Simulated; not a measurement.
## PaPb₃ in the BiF3-type structure

The computed numbers are results of PBEsol, scalar-relativistic (collinear spin) in a plane-wave PAW code at 420 eV, Γ-centred 8×8×8 mesh, 0.05 eV Gaussian smearing. The datasets are the program's generated set soft_2.

```cif
data_structure
_symmetry_space_group_name_H-M 'Fm-3m'
_symmetry_Int_Tables_number 225
_cell_length_a 7.6877
_cell_length_b 7.6877
_cell_length_c 7.6877
_cell_angle_alpha 90.000
_cell_angle_beta 90.000
_cell_angle_gamma 90.000
_cell_volume 454.34
loop_
_atom_site_label
_atom_site_type_symbol
_atom_site_symmetry_multiplicity
_atom_site_Wyckoff_symbol
_atom_site_fract_x
_atom_site_fract_y
_atom_site_fract_z
_atom_site_occupancy
Pa1 Pa 4 a 0.00000 0.00000 0.00000 1
Pb1 Pb 4 b 0.50000 0.00000 0.00000 1
Pb2 Pb 8 c 0.25000 0.75000 0.75000 1
```

The structure was built from a prototype; whether the compound forms in it isn't claimed.

Magnetic state: ferromagnetic, site spin moments Pa 0.50 μB.

The cell above was scaled in volume, its shape and atoms being fixed by the lattice's symmetry. Energies are counted from the cell above.

The cell is relaxed to zero pressure at this level.

| V (Å³/atom) | ΔE (meV/atom) | P from the stress (GPa) |
| --- | --- | --- |
| 27.260 | 10.17 | 2.94 |
| 27.828 | 2.53 | 1.41 |
| 28.396 | 0.00 | 0.06 |
| 28.964 | 2.01 | -1.14 |
| 29.532 | 8.04 | -2.20 |

Problem. Do the energies and the pressures agree? Compare −ΔE/ΔV between neighbouring points (1 meV/Å³ = 0.1602 GPa) with the mean of their pressures.

Solution. 
```
interval (Å³/atom)  −ΔE/ΔV (GPa)  mean P (GPa)
    27.26 to 27.83           2.2           2.2
    27.83 to 28.40           0.7           0.7
    28.40 to 28.96          -0.6          -0.5
    28.96 to 29.53          -1.7          -1.7
```
They differ by 0.03 GPa at most.

Problem. What do the two routes give for V0, B0 and B0′?

Solution. A third-order Birch–Murnaghan fit of the energies: V0 = 28.42 Å³/atom, B0 = 64 GPa, B0′ = 5.0. A polynomial of P in ln V, with B = −dP/d ln V at P = 0: V0 = 28.42 Å³/atom, B0 = 64 GPa, B0′ = 5.1.

The largest spin moment goes from 0.45 to 0.59 μB along the curve.

B0·V0 = 63.6 GPa × 28.42 Å³ = 11.29 eV/atom sets the scale: near the minimum ΔE ≈ ½ B0 V0 x², with x = V/V0 − 1, and a pressure of 0.6 GPa squeezes the volume by about 1 %. At the ends of the curve: x = −4.1 % predicts 9.4 meV/atom and the run gives 10.2; x = +3.9 % predicts 8.7 meV/atom and the run gives 8.0. Compression costs more and expansion less than the parabola says, since the crystal stiffens as it shrinks; B0′ measures that.

The moment grows with the volume: wider spacing narrows the bands, and exchange then polarises them more fully.

These numbers lack spin–orbit coupling. The run wasn't fully tested for a lower electronic state. Site moments are of spin, integrated over atomic spheres. Only parallel moments were tried, so the real magnetic order may be another. The run is a metal.

Time and hardware: 5 of the runs behind this (inputs of 4 atoms) took 12 to 34 s of wall time each (median 13 s), on 4 threads (processor not recorded). The program was a development build.
